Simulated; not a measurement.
Consider the following.

MnO₂:
```yaml
crystal:
  lattice:
    - [6.72996, 1.41553, 0.00000]
    - [-6.72996, 1.41553, 0.00000]
    - [-6.31669, 0.00000, 6.91568]
  atoms:
    - { symbol: Mn, position: [0.16307, 0.83693, 0.81957] }
    - { symbol: Mn, position: [0.64690, 0.35310, 0.47570] }
    - { symbol: Mn, position: [0.83693, 0.16307, 0.18043] }
    - { symbol: Mn, position: [0.35310, 0.64690, 0.52430] }
    - { symbol: O, position: [0.78854, 0.21146, 0.93758] }
    - { symbol: O, position: [0.16312, 0.83688, 0.36006] }
    - { symbol: O, position: [0.21146, 0.78854, 0.06242] }
    - { symbol: O, position: [0.83688, 0.16312, 0.63994] }
    - { symbol: O, position: [0.54096, 0.45904, 0.72634] }
    - { symbol: O, position: [0.14459, 0.85541, 0.60491] }
    - { symbol: O, position: [0.45904, 0.54096, 0.27366] }
    - { symbol: O, position: [0.85541, 0.14459, 0.39509] }
```
The run is spin-polarised.

This is the PBEsol-relaxed structure.

Problem. All from the unnamed program at the PBEsol level (PAW), unless another level is named. Predict the magnetic order.

Solution. antiferromagnetic.

Space group C2/m. The workflow started from an entry of the Crystallography Open Database (COD), which files this formula under 4 space groups. It is not the phase usual at ambient conditions (space group No. 136). The PBEsol relaxation kept the symmetry of its start, as lowered by the spin order; its stability against distortions is not shown here. Spin order of the final state: antiferromagnetic, chosen from 2 collinear starts compared on coarse meshes (ties went to the first, and starts can fall back to one state), not a proven ground state. The program gave a warning on the electronic state, which may not be the lowest. No Hubbard U is applied.

Potentials: the later of the program's two PAW sets.
